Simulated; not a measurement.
LaZn₂Re₂: settings compared

Input:

```yaml
crystal:
  lattice:
    - [0.0, 4.290549, 0.0]
    - [4.290549, 0.0, 0.0]
    - [2.145275, 2.145275, -5.505638]
  atoms:
    - { symbol: Re, position: [0.75, 0.25, 0.5] }
    - { symbol: Re, position: [0.25, 0.75, 0.5] }
    - { symbol: La, position: [0.0, 0.0, 0.0] }
    - { symbol: Zn, position: [0.378, 0.378, 0.244] }
    - { symbol: Zn, position: [0.622, 0.622, 0.756] }
  symmetry: { tolerance: 0.0003 }
kpoints:
  mp_grid: { grid: [5, 5, 5], shift: [0, 0, 0] }
magnetization:
  spin_polarized: false
scf:
  occupations: { method: fermi_dirac }
hamiltonian:
  pseudopotentials: { kind: paw }
  xc: pbe
basis:
  ecutwfc: 420
output:
  forces: true
  stress: true
  eigenvalues: true
  write_density: true
  write_potential: true
  elf: true
  volumetric_format: npy
relax:
  max_steps: 40
  cell: {}
```

The command:

```bash
dft run input.yaml --threads 1 --pin off --max-ram 2560MiB --backend cpu --events-out ev --progress --plain --runs-dir out
```

Origin of the cell: a known structure type with other elements, at an estimated volume, so it need not be a known compound.

The smearing width isn't typed, so it takes its default of 0.1 eV.

Output of this run (shortened):

```
Pseudopotentials: kind: paw
Pseudopotential: Re, paw, valence charge 15, recommended cutoff 420 eV (normal), Re.paw
Pseudopotential: La, paw, valence charge 11, recommended cutoff 420 eV (normal), La.paw
Pseudopotential: Zn, paw, valence charge 12, recommended cutoff 420 eV (normal), Zn.paw
Functional definition: PBE
  exchange = pbe_x(kappa = kappa, mu = beta*pi^2/3)
  correlation = pbe_c(beta = beta)
Crystal: 5 atoms, lattice volume = 101.352 Å³
Basis set: ecut = 420 eV, 2003 PW (Γ), exchange–correlation on 60×60×90 points (8 copies of the dense FFT grid, shifted against one another)
Bands: 39, of which v1, the nominal top of the filled ones, is band 33 counted from 1 (32 counted from 0)
Symmetry: 16 space group operations
Space group: I4/mmm (ITA 139), of the structure as read, at distance tolerance 1.4e-3 Å
[… 7 lines left out …]
Initial density: superposition of atomic densities (neutral atoms: chi_scale 0, normalization atom), corrected by the library's trained network
Functional: x = pbe(κ = 0.804, μ = 0.219515), c = pbe(β = 0.066725)
SCF iter   1: F=—  HF=-34622.357332 eV  Δρ=3.39e-3  dr2=1.37e-2
SCF iter   2: F=—  HF=-34622.356614 eV  Δρ=1.93e-3  dr2=7.14e-3
SCF iter   3: F=—  HF=-34622.355562 eV  Δρ=1.29e-3  dr2=1.79e-3
SCF iter   4: F=—  HF=-34622.355004 eV  Δρ=4.71e-4  dr2=3.79e-4
SCF iter   5: F=—  HF=-34622.354962 eV  Δρ=1.47e-4  dr2=3.17e-5
SCF iter   6: F=—  HF=-34622.354931 eV  Δρ=4.10e-5  dr2=2.48e-6
SCF iter   7: F=—  HF=-34622.354931 eV  Δρ=9.62e-6  dr2=1.73e-7
SCF iter   8: F=-34622.354931 eV  HF=-34622.354931 eV  Δρ=2.82e-6  dr2=9.12e-9
relax step   1: F+E_penalty+E_count = -34622.354931 eV  Δ(F+E_penalty+E_count) = +0.000e0 eV  max|allowed force component| = 8.799e-1 eV/Å  Δτ_max = 0.0000 Å  P = -6.031 GPa  Ω = 101.352 Å³ […]
relax step   2: F+E_penalty+E_count = -34623.049677 eV  Δ(F+E_penalty+E_count) = -6.947e-1 eV  max|allowed force component| = 9.703e-1 eV/Å  Δτ_max = 0.1034 Å  P = +0.986 GPa  Ω = 93.510 Å³ […]
relax step   3: F+E_penalty+E_count = -34623.542222 eV  Δ(F+E_penalty+E_count) = -4.925e-1 eV  max|allowed force component| = 1.260e-1 eV/Å  Δτ_max = 0.1072 Å  P = +2.996 GPa  Ω = 90.503 Å³ […]
relax step   4: F+E_penalty+E_count = -34623.638986 eV  Δ(F+E_penalty+E_count) = -9.676e-2 eV  max|allowed force component| = 6.225e-1 eV/Å  Δτ_max = 0.0279 Å  P = +2.123 GPa  Ω = 90.846 Å³ […]
relax step   5: F+E_penalty+E_count = -34623.676059 eV  Δ(F+E_penalty+E_count) = -3.707e-2 eV  max|allowed force component| = 7.732e-2 eV/Å  Δτ_max = 0.0386 Å  P = -0.591 GPa  Ω = 92.881 Å³ […]
relax step   6: F+E_penalty+E_count = -34623.677102 eV  Δ(F+E_penalty+E_count) = -1.042e-3 eV  max|allowed force component| = 8.265e-2 eV/Å  Δτ_max = 0.0094 Å  P = +0.591 GPa  Ω = 92.297 Å³ […]
relax step   7: F+E_penalty+E_count = -34623.677967 eV  Δ(F+E_penalty+E_count) = -8.659e-4 eV  max|allowed force component| = 6.292e-4 eV/Å  Δτ_max = 0.0046 Å  P = +0.003 GPa  Ω = 92.593 Å³ […]
relax step   8: F+E_penalty+E_count = -34623.681178 eV  Δ(F+E_penalty+E_count) = -3.211e-3 eV  max|allowed force component| = 4.770e-3 eV/Å  Δτ_max = 0.0000 Å  P = +0.104 GPa  Ω = 92.593 Å³  stress off target by 3.85e-1 GPa […]
relax step   9: F+E_penalty+E_count = -34623.681431 eV  Δ(F+E_penalty+E_count) = -2.527e-4 eV  max|allowed force component| = 5.966e-4 eV/Å  Δτ_max = 0.0004 Å  P = +0.015 GPa  Ω = 92.674 Å³ […]
relax step  10: F+E_penalty+E_count = -34623.681422 eV  Δ(F+E_penalty+E_count) = +9.509e-6 eV  max|allowed force component| = 5.937e-4 eV/Å  Δτ_max = 0.0000 Å  P = +0.016 GPa  Ω = 92.674 Å³  stress off target by 4.61e-2 GPa […]
SCF 10 converged in 9 iterations: F = -34623.681422 eV  dr2 = 1.93e-15
basis re-selected at this cell: Δ(F+E_penalty+E_count) = +9.509e-6 eV, ΔP = +0.001 GPa vs the last step (what re-selecting the basis moved, of the pressure what is left beyond the Pulay corre […]
SCF converged after 9 iterations
Free energy (F): -34623.681422 eV
Harris-Foulkes:  -34623.681422 eV  (|F-HF|=1.46e-11)
Internal energy: -34623.575191 eV  (E = F + TS)
E sigma→0 (E₀):  -34623.628306 eV
Entropy (-TS):   -0.106231 eV (-21.246 meV/atom)
Fermi energy:    15.455980 eV
--- Per-component energies (eV) ---
  E_band       = -181.574974
  E_kinetic    = 1530.585576
  E_local      = -5952.456060  (includes V_loc(G=0)·N_el)
  E_nonlocal   = 1410.335971
  E_hartree    = 2405.303576
  E_xc         = -1222.183629
  E_vxc        = -860.349700  (∫ρ·V_xc dr)
  E_paw        = -26376.467535  (= ΣΔE_a)
  E_vpaw       = -1120.297053  (= ΣTr[D̂ρ^β])
  E_aug_tail   = -0.000863  (compensation charges beyond the density's cutoff)
  E_ewald      = -6418.692226
  E_smearing   = -0.106231  (= −TS)
  Σ components = -34623.681422   (vs F -34623.681422, Δ=0.00e0)
--- Forces (eV/Å), atoms counted from 1 ---
  atom   1  Re     0.000000     0.000000    -0.000000
  atom   2  Re    -0.000000    -0.000000     0.000000
  atom   3  La    -0.000000    -0.000000     0.000000
  atom   4  Zn     0.000000     0.000000    -0.000594
  atom   5  Zn    -0.000000    -0.000000     0.000594
  max |Σ_I F_I| component: 1.73e-18 eV/Å
--- Stress (GPa, compression-positive) ---
        0.001426      -0.000000      -0.000000
       -0.000000       0.001426      -0.000000
       -0.000000      -0.000000       0.046148
  P = ⅓ Tr σ = 0.0163 GPa (0.163 kbar)
--- Relaxed structure (8 steps of the walk, 8 accepted, 2 SCFs on fresh bases) ---
  F+E_penalty+E_count = -34623.681422 eV   max|allowed force component| = 5.937e-4 eV/Å   (the final SCF, on the basis selected at the relaxed cell)
  cell:  # Å, volume = 92.6742 Å³
    - [-4.032e-15, 3.861772, 1.753e-7]
    - [3.861772, -4.032e-15, 1.753e-7]
    - [1.930886, 1.930886, -6.214207]
  atoms:
    - { symbol: Re, position: [0.750000, 0.250000, 0.500000] }
    - { symbol: Re, position: [0.250000, 0.750000, 0.500000] }
    - { symbol: La, position: [5.041e-19, 5.041e-19, -1.008e-18] }
    - { symbol: Zn, position: [0.395682, 0.395682, 0.208637] }
    - { symbol: Zn, position: [0.604318, 0.604318, 0.791363] }
```

The same input was run again with these changes:

1. `hamiltonian.dispersion` default → d4; `kpoints.mp_grid.grid` [5, 5, 5] → [3, 3, 3]
2. `scf.initial_density.chi_scale` default → 0.3
3. `basis.ecutrho_ratio` default → 12
4. `basis.ecutwfc` 420 → "40 Ry/bohr"; `scf.max_iter` default → 80

```json
{"run": "base", "end": "converged", "SCF iterations": "75", "volume (Å³/atom)": "18.53", "max force component (eV/Å)": "0.001", "gap on mesh (eV)": "none", "moment (μB)": "–", "ΔE(σ→0) (meV/atom)": "0"}
{"run": "1", "end": "converged", "SCF iterations": "77", "volume (Å³/atom)": "18.09", "max force component (eV/Å)": "0.000", "gap on mesh (eV)": "none", "moment (μB)": "–", "ΔE(σ→0) (meV/atom)": "–"}
{"run": "2", "end": "converged", "SCF iterations": "76", "volume (Å³/atom)": "18.53", "max force component (eV/Å)": "0.001", "gap on mesh (eV)": "none", "moment (μB)": "–", "ΔE(σ→0) (meV/atom)": "0.00"}
{"run": "3", "end": "converged", "SCF iterations": "75", "volume (Å³/atom)": "18.53", "max force component (eV/Å)": "0.001", "gap on mesh (eV)": "none", "moment (μB)": "–", "ΔE(σ→0) (meV/atom)": "0.00"}
{"run": "4", "end": "input refused", "SCF iterations": "0", "volume (Å³/atom)": "–", "max force component (eV/Å)": "–", "gap on mesh (eV)": "–", "moment (μB)": "–", "ΔE(σ→0) (meV/atom)": "–"}
```

Energies are compared only where functional, datasets, charge and starting cell are the same.

Not properties of the system: run 1 (too coarse or loose: `kpoints.mp_grid.grid` = [3, 3, 3]).

Caveats of the base run: no moments, though an odd count or open d shells may carry them; no spin-orbit coupling, though heavy elements are present; the k mesh is coarse if the cell is a metal; the relaxation held the start's symmetry, so the end may be a saddle point.

Time of the base run: 76 s on 1 thread of AMD EPYC 7R43 64-Core Processor (Zen 3), with other jobs on the host, peak memory 0.49 GiB, from the program's own first density.
